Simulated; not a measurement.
**ZrSiRu: relaxation**

Run with:

```bash
dft run input.yaml --threads 2 --pin off --max-ram 2560MiB --backend cpu --events-out ev --progress --plain --runs-dir out
```

input.yaml:

```yaml
crystal:
  lattice:
    - [3.388725, 5.869443, 0.0]
    - [-3.388725, 5.869443, 0.0]
    - [0.0, 0.0, 3.723146]
  atoms:
    - { symbol: Ru, position: [0.248, 0.752, 0.0] }
    - { symbol: Ru, position: [0.752, 0.0, 0.0] }
    - { symbol: Ru, position: [0.0, 0.248, 0.0] }
    - { symbol: Zr, position: [0.58, 0.42, 0.5] }
    - { symbol: Zr, position: [0.42, 0.0, 0.5] }
    - { symbol: Zr, position: [0.0, 0.58, 0.5] }
    - { symbol: Si, position: [0.0, 0.0, 0.5] }
    - { symbol: Si, position: [0.3333, 0.3334, 0.0] }
    - { symbol: Si, position: [0.6667, 0.6666, 0.0] }
  symmetry: { tolerance: 0.0003 }
kpoints:
  mp_grid: { grid: [6, 6, 9], shift: [0, 0, 0] }
magnetization:
  spin_polarized: false
scf:
  occupations: { method: fermi_dirac }
  lower_state_search: "off"
hamiltonian:
  pseudopotentials: { kind: paw }
  xc: pbe
basis:
  ecutwfc: 420
  fft_grid_basis: typed
relax:
  max_steps: 60
  cell: { p_target: 0.0 }
  f_tol: 0.03
output:
  forces: true
  stress: true
  eigenvalues: true
  bader: true
  populations: true
  elf: true
  write_potential: true
  volumetric_format: npy
  dos:
    e_range: [-12, 8]
    de: 0.05
    projected: { site_lists: { Ru: [Ru], Si: [Si], Zr: [Zr] } }
checkpoint:
  read: saved_state
```

Origin of the cell: a database entry, scaled a little.

The smearing width isn't typed, so it takes its default of 0.1 eV.

The saved state is a converged single point of the same cell.

Steps («new basis» is an SCF on plane waves selected anew at the same cell):

| step | ΔF (meV/atom) | max force component (eV/Å) | P (GPa) | volume (Å³) | SCF iterations | step was |
| --- | --- | --- | --- | --- | --- | --- |
| 1 | 0.0 | 0.491 | -4.81 | 148.11 | 6 | accepted |
| 2 | 11.7 | 0.757 | 7.28 | 139.76 | 6 | rejected |
| 3 | -11.0 | 0.116 | -0.60 | 144.76 | 9 | accepted |
| 4 | -11.4 | 0.017 | 0.04 | 144.30 | 6 | accepted |
| 5 | -11.4 | 0.012 | 0.00 | 144.32 | 6 | accepted |
| 6 | -11.2 | 0.012 | 0.00 | 144.32 | 8 | new basis |

Step 1, with forces in eV/Å:

```xyz
9
Lattice="3.389 5.869 0.000 -3.389 5.869 0.000 0.000 0.000 3.723" Properties=species:S:1:pos:R:3:forces:R:3 pbc="T T T" step=1
Ru   -1.708    5.869    0.000   -0.491    0.000    0.000
Ru    2.548    4.414    0.000    0.245    0.425    0.000
Ru   -0.840    1.456    0.000    0.245   -0.425    0.000
Zr    0.542    5.869    1.862    0.316    0.000    0.000
Zr    1.423    2.465    1.862   -0.158   -0.273    0.000
Zr   -1.965    3.404    1.862   -0.158    0.273    0.000
Si    0.000    0.000    1.862    0.000    0.000    0.000
Si    0.000    3.913    0.000    0.000    0.000    0.000
Si    0.000    7.826    0.000    0.000    0.000    0.000
```

Step 3, with forces in eV/Å:

```xyz
9
Lattice="3.351 5.804 0.000 -3.351 5.804 0.000 0.000 0.000 3.721" Properties=species:S:1:pos:R:3:forces:R:3 pbc="T T T" step=3
Ru   -1.709    5.804    0.000   -0.116    0.000    0.000
Ru    2.530    4.382    0.000    0.058    0.100    0.000
Ru   -0.821    1.422    0.000    0.058   -0.100    0.000
Zr    0.562    5.804    1.861    0.057    0.000    0.000
Zr    1.394    2.415    1.861   -0.028   -0.049    0.000
Zr   -1.957    3.389    1.861   -0.028    0.049    0.000
Si    0.000    0.000    1.861    0.000    0.000    0.000
Si    0.000    3.869    0.000    0.000    0.000    0.000
Si    0.000    7.739    0.000    0.000    0.000    0.000
```

Step 4, with forces in eV/Å:

```xyz
9
Lattice="3.351 5.805 0.000 -3.351 5.805 0.000 0.000 0.000 3.709" Properties=species:S:1:pos:R:3:forces:R:3 pbc="T T T" step=4
Ru   -1.715    5.805    0.000    0.017    0.000    0.000
Ru    2.533    4.388    0.000   -0.009   -0.015    0.000
Ru   -0.818    1.417    0.000   -0.009    0.015    0.000
Zr    0.570    5.805    1.854    0.016    0.000    0.000
Zr    1.391    2.409    1.854   -0.008   -0.014    0.000
Zr   -1.961    3.396    1.854   -0.008    0.014    0.000
Si    0.000    0.000    1.854    0.000    0.000    0.000
Si    0.000    3.870    0.000    0.000    0.000    0.000
Si    0.000    7.740    0.000    0.000    0.000    0.000
```

Step 6, with forces in eV/Å:

```xyz
9
Lattice="3.352 5.806 0.000 -3.352 5.806 0.000 0.000 0.000 3.708" Properties=species:S:1:pos:R:3:forces:R:3 pbc="T T T" step=6
Ru   -1.714    5.806    0.000   -0.012    0.000    0.000
Ru    2.533    4.387    0.000    0.006    0.010    0.000
Ru   -0.819    1.419    0.000    0.006   -0.010    0.000
Zr    0.573    5.806    1.854   -0.008    0.000    0.000
Zr    1.390    2.407    1.854    0.004    0.007    0.000
Zr   -1.963    3.399    1.854    0.004   -0.007    0.000
Si    0.000    0.000    1.854    0.000    0.000    0.000
Si    0.000    3.871    0.000    0.000    0.000    0.000
Si    0.000    7.741    0.000    0.000    0.000    0.000
```

| Property | Result |
| --- | --- |
| Free energy lowered by | 11.2 meV/atom |
| Volume change | -2.55 % |
| Final pressure | 0.00 GPa |
| Relaxation steps listed | 6 |
| Formation energy (elements under the same functional, gases as molecules, uncorrected) | -0.941 eV/atom |

Caveats: no moments, though an odd count or open d shells may carry them; the relaxation held the start's symmetry, so the end may be a saddle point.

Time: 4.3 min on 2 threads of Arm Neoverse N1, with other jobs on the host, peak memory 0.66 GiB, from a saved density.
